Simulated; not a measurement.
BAs:
```cif
data_As4B4
_chemical_formula_sum 'B4 As4'
_space_group_name_H-M_alt 'Fm-3m'
_space_group_IT_number 225
_space_group_name_Hall '-F 4 2 3'
_cell_length_a 4.60346
_cell_length_b 4.60346
_cell_length_c 4.60346
_cell_angle_alpha 90.000
_cell_angle_beta 90.000
_cell_angle_gamma 90.000
loop_
_atom_site_label
_atom_site_type_symbol
_atom_site_symmetry_multiplicity
_atom_site_Wyckoff_symbol
_atom_site_fract_x
_atom_site_fract_y
_atom_site_fract_z
_atom_site_occupancy
B1 B 4 a 0.00000 0.00000 0.00000 1
As1 As 4 b 0.50000 0.50000 0.50000 1
```
(The calculation used a cell of 2 atoms; values per cell refer to that cell.)

Relaxed with r²SCAN.

Q: Tabulate the valence density and the electron localisation function along the shortest B–As contact (2.30 Å), plane-wave PAW r²SCAN.

A: 

| distance from B (Å) | density (e/Å³) | ELF |
|---|---|---|
| 0.23 | 0.42 | 0.03 |
| 0.35 | 0.56 | 0.15 |
| 0.46 | 0.63 | 0.40 |
| 0.58 | 0.63 | 0.63 |
| 0.69 | 0.58 | 0.75 |
| 0.81 | 0.53 | 0.79 |
| 0.92 | 0.49 | 0.78 |
| 1.04 | 0.48 | 0.76 |
| 1.15 | 0.50 | 0.73 |
| 1.27 | 0.56 | 0.69 |
| 1.38 | 0.68 | 0.67 |
| 1.50 | 0.97 | 0.65 |
| 1.61 | 1.77 | 0.59 |
| 1.73 | 3.73 | 0.48 |
| 1.84 | 7.81 | 0.33 |
| 1.96 | 14.57 | 0.21 |
| 2.07 | 23.21 | 0.18 |

The density is the valence pseudo-density with augmentation charge. It counts 18 electrons per cell, the As 3d shell among them, hence the steep rise towards As. The density and ELF within about 1 Å of a nucleus are not all-electron values.

The start of the workflow was typed in or built on a structure type; neither database checked (COD, Materials Project) lists it. It is not the phase usual at ambient conditions (space group No. 216). Symmetry was held in the r²SCAN relaxation; whether a distortion lowers the energy is not shown. This rock-salt cell is hypothetical.

Potentials: the later of the program's two PAW sets.
